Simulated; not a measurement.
Starting cell, ZrS2 (CdI2 type):

```
ZrS2
1.0
    3.63482     0.00000     0.00000
   -1.81741     3.14785     0.00000
    0.00000     0.00000     5.71966
Zr S
1 2
Direct
  0.00000   0.00000   0.00000
  0.33333   0.66667   0.25534
  0.66667   0.33333   0.74466
```

In this cell atom 3 (S, nearest neighbour Zr at 2.557 Å; its periodic images, 3.6 Å or more away, move with it) is moved by s along Cartesian [110], unit vector (0.707, 0.707, 0.000); all other atoms and the cell stay fixed.

Computed with PBE-D3(BJ) (plane waves to 420 eV, PAW, scalar-relativistic). k mesh 8×8×5 (Γ-centred), Fermi-Dirac smearing 0.05 eV. F∥ is the force on the atom along that direction. ZrS2 is run without spin polarisation. ZrS2 was relaxed with its symmetry unable to fall.

```
s (Å)   F∥ (eV/Å)
------  ---------
-0.510      3.782
-0.408      2.732
-0.306      1.848
-0.204      1.112
-0.102      0.504
0.000       0.000
0.102      -0.424
0.204      -0.789
0.306      -1.108
0.408      -1.384
0.510      -1.617
```

Problem. What is the force constant k = d²E/ds² of this move at s = 0?

Solution. 4.51 eV/Å². The forces along the line at the two nearest points give (0.504 − (-0.424)) / (2·0.102) = 4.55 eV/Å²; the next pair corrects for the finite step.

(For displaced atoms, the force is minus the slope of the energy, and its curvature is a force constant, which sets phonon frequencies.)
